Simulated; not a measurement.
## Guessed and relaxed cells of BaAs2

A trial structure of BaAs2 was built thus: Ba between sheets of the Te type, stage 1 (P4/mmm, No. 123) (host As; sites filled 1 of 2). A sheet's type names the database crystal that the layer was cut from. The dimensions are guesses.

start.xyz

```xyz
3
Lattice="3.8242 0.0000 0.0000 0.0000 3.8242 0.0000 0.0000 0.0000 4.6493" Properties=species:S:1:pos:R:3 pbc="T T T"
Ba    0.0000    0.0000    2.3247
As    0.0000    1.9121    0.0000
As    1.9121    0.0000    0.0000
```

Level of theory: DFT PBE, scalar-relativistic, plane waves, PAW. Cutoff 420 eV, Gaussian smearing, Γ-centred meshes. Cell and atoms relax first on a coarse mesh and then on a finer one. In between, the cell is made exact in the group found at 0.06 Å. In metals the finer mesh still leaves noise of several meV/atom or more. The steps can't lower the symmetry of their start. No spin polarisation.

end.xyz

```xyz
3
Lattice="4.0995 0.0000 0.0000 0.0000 4.0995 0.0000 0.0000 0.0000 5.3012" Properties=species:S:1:pos:R:3 pbc="T T T"
Ba    0.0000    0.0000    2.6506
As    0.0000    2.0498    0.0000
As    2.0498    0.0000    0.0000
```

The symmetry stays P4/mmm (No. 123). The volume per atom grows by 31.0 %, from 22.7 to 29.7 Å³. The shortest distance goes from 2.70 Å (As–As) to 2.90 Å (As–As). The energy falls by about 0.40 eV/atom (the start's value is from the coarse mesh).

For BaAs2, the volume per atom is 29.70 Å³. The density is 5.35 g/cm³. The energy over the elements is −0.60 eV/atom and the gap on the 12×12×10 mesh of the 3-atom cell is 0 eV (a metal).

The zero of energy is the elements' standard structures at the same level; no fitted shifts are applied. Whether it is stable depends on the other phases of the system, which aren't compared here.

The last run used Gaussian smearing of 0.10 eV. The reference form of As is held partly by dispersion forces, which this level lacks. A structure relaxed within its symmetry needn't be a true minimum. In all, the 3 runs took 67 s on 1 thread of Intel(R) Xeon(R) 6975P-C (Granite Rapids) (shared host).
